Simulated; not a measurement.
A starting guess for MgSnS2:

```xyz
4
Lattice="3.6800 0.0000 0.0000 -1.8400 3.1870 0.0000 0.0000 0.0000 5.3452" Properties=species:S:1:pos:R:3 pbc="T T T"
S      1.8400     1.0623     3.9901
Sn     0.0000     0.0000     0.0000
S      0.0000     2.1246     1.3551
Mg     0.0000     0.0000     2.6726
```

### Question
What pressure and largest force component does DFT-r²SCAN+D4 with PAW potentials find here?

### Answer
41.9 GPa and 2.51 eV/Å.

### Question
Cell and atoms are relaxed under the start's symmetry. What changes?

### Answer
The volume grows by 35.5 % and the energy changes by -826 meV/atom; space group P-3m1. Structure at the end of this first relaxation, on a 10×10×6 k-mesh:
```xyz
4
Lattice="3.8221 0.0000 0.0000 -1.9111 3.3101 0.0000 0.0000 0.0000 6.7121" Properties=species:S:1:pos:R:3 pbc="T T T"
S      1.9111     1.1034     4.8046
Sn     0.0000     0.0000     0.0000
S      0.0000     2.2067     1.9075
Mg     0.0000     0.0000     3.3561
```

A made-up cell: 1T-SnS2 intercalated with Mg, one Mg per cell; neither database checked (COD, Materials Project) lists it. Whether it is the stable phase at ambient conditions was not checked. The r²SCAN+D4 relaxation kept the symmetry of its start; whether a distortion lowers the energy is not shown. Scalar-relativistic: spin–orbit coupling is off unless named, which matters more the heavier the elements.

Potentials: the later of the program's two PAW sets.
